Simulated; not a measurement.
The relaxed structure here is a generated cell of InSb: the first start was made by placing the elements on the sites of a structure type, and the end was not matched to a known phase here, so it may be hypothetical. Known forms of InSb include space group No. 216.

One stationary structure of InSb. Method: PBE (plane waves to 420 eV, PAW, scalar-relativistic).

```xyz
6
Lattice="4.6995 0.0000 0.0000 -2.3497 4.0699 0.0000 0.0000 0.0000 10.2407" Properties=species:S:1:pos:R:3 pbc="T T T"
In     2.3497     0.0000     0.0000
In    -1.1749     2.0349     6.8271
In     1.1749     2.0349     3.4136
Sb     2.3497     0.0000     5.1203
Sb    -1.1749     2.0349     1.7068
Sb     1.1749     2.0349     8.5339
```

Problem. Find the space group and the Wyckoff positions (tolerance 0.01 Å).

Solution. Space group P6₂22 (No. 180); a = b = 4.699 Å, c = 10.241 Å, α = β = 90.00°, γ = 120.00°

| atom | site | symmetry | x | y | z |
|---|---|---|---|---|---|
| In | 3c | 222 | 0.5000 | 0.0000 | 0.0000 |
| Sb | 3d | 222 | 0.5000 | 0.0000 | 0.5000 |

Problem. Give the shortest distances between elements (the closest pairs, up to four, under 3.6 Å).

Solution. In–Sb 2.90 Å.

Volume per atom: 32.64 Å³
Band gap: no gap (metallic)
Density of states at the Fermi level: about 0.056 states/eV/atom (0.05 eV Fermi–Dirac broadening, 12×12×5 k-mesh)

No spin polarisation in the result.

The run could not lose the symmetry of its start, so the end can be a saddle point.
